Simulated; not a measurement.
NiAs:
Space group P6₃/mmc (No. 194); a = b = 3.582 Å, c = 10.326 Å, α = β = 90.00°, γ = 120.00°

```
atom  site  symmetry       x       y       z
----  ----  --------  ------  ------  ------
Ni      4f       3m.  0.3333  0.6667  0.1277
As      2a      -3m.  0.0000  0.0000  0.0000
As      2d      -6m2  0.6667  0.3333  0.2500
```

Relaxed at zero pressure with DFT-r²SCAN with PAW potentials.

Task: The volume is raised by 3 % and shape and atoms relax at that volume. What pressure results, and how do the axes share the change?

Result: -3.6 GPa; a 0.5 %, b 0.5 %, c 2.1 %; the energy rises by 5 meV/atom.

Task: Give the new structure.

Result: 
Space group P6₃/mmc (No. 194); a = 3.598 Å, b = 3.598 Å, c = 10.540 Å, α = 90.00°, β = 90.00°, γ = 120.00°

```
atom  site  symmetry       x       y       z
----  ----  --------  ------  ------  ------
Ni      4f       3m.  0.3333  0.6667  0.1294
As      2a      -3m.  0.0000  0.0000  0.0000
As      2d      -6m2  0.6667  0.3333  0.2500
```

The phase is kept; no other phase was compared at this pressure.

Space group P6_3/mmc. The cell is a constructed one: a structure type filled with these elements; the Crystallography Open Database files this formula in space group No. 194, but the cells were not matched. Its standing as an ambient phase is unchecked. Symmetry was held in the r²SCAN relaxation; whether a distortion lowers the energy is not shown. The workflow began spin-polarised and lost its moments.

Potentials: the later of the program's two PAW sets.
